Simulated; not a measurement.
All cells below were computed with r2SCAN (plane-wave PAW, no spin polarisation, atoms fixed as given).

Question: Which of them gave these results: no gap, pressure -5.2 GPa, largest force 0.00 eV/Å, largest positive Bader charge +1.16 e?
A.
LaAl2 (500 eV, 7×7×7 mesh on the cell that ran, as a rule the primitive one, fermi-dirac 0.1 eV)
```cif
data_structure
_symmetry_space_group_name_H-M 'Fd-3m:1'
_symmetry_Int_Tables_number 227
_cell_length_a 8.3761
_cell_length_b 8.3761
_cell_length_c 8.3761
_cell_angle_alpha 90.000
_cell_angle_beta 90.000
_cell_angle_gamma 90.000
_cell_volume 587.66
loop_
_atom_site_label
_atom_site_type_symbol
_atom_site_symmetry_multiplicity
_atom_site_Wyckoff_symbol
_atom_site_fract_x
_atom_site_fract_y
_atom_site_fract_z
_atom_site_occupancy
La1 La 8 b 0.75000 0.75000 0.75000 1
Al1 Al 16 c 0.12500 0.12500 0.12500 1
```
B.
Ca3Pd (500 eV, 6×6×6 mesh on the cell that ran, as a rule the primitive one, fermi-dirac 0.0789 eV)
Space group Pm-3n (No. 223). a = 5.788 Å, b = 5.788 Å, c = 5.788 Å, α = 90.00°, β = 90.00°, γ = 90.00°
```csv
atom,site,symmetry,x,y,z
Ca,6c,-4m.2,0.2500,0.0000,0.5000
Pd,2a,m-3.,0.0000,0.0000,0.0000
```
C.
GaMo3 (500 eV, 7×7×7 mesh on the cell that ran, as a rule the primitive one, fermi-dirac 0.1 eV)
```
Ga Mo
1.0
     5.01940    0.00000    0.00000
     0.00000    5.01940    0.00000
     0.00000    0.00000    5.01940
Ga Mo
2 6
Direct
  0.00000 0.00000 0.00000
  0.50000 0.50000 0.50000
  0.25000 0.00000 0.50000
  0.50000 0.75000 0.00000
  0.75000 0.00000 0.50000
  0.50000 0.25000 0.00000
  0.00000 0.50000 0.75000
  0.00000 0.50000 0.25000
```

Answer: A. The others gave Ca3Pd: no gap, 8.2 GPa; GaMo3: no gap, -10.6 GPa.

Origins: Ca3Pd, a known structure type with other elements, at an estimated volume; LaAl2, a known structure type with other elements, at an estimated volume; GaMo3, a database entry at a rescaled volume. Caveats for one or more cells: atoms or cell far from equilibrium.

Cost: 3 timed runs behind this (inputs of 6 to 8 atoms) took 40 to 92 s of wall time each, on one thread (processor not recorded). Launch command of the longest: `dft run input.yaml --threads 1 --pin off --max-ram 2560MiB --backend cpu --events-out ev --progress --plain --runs-dir out`. The program was a development build.
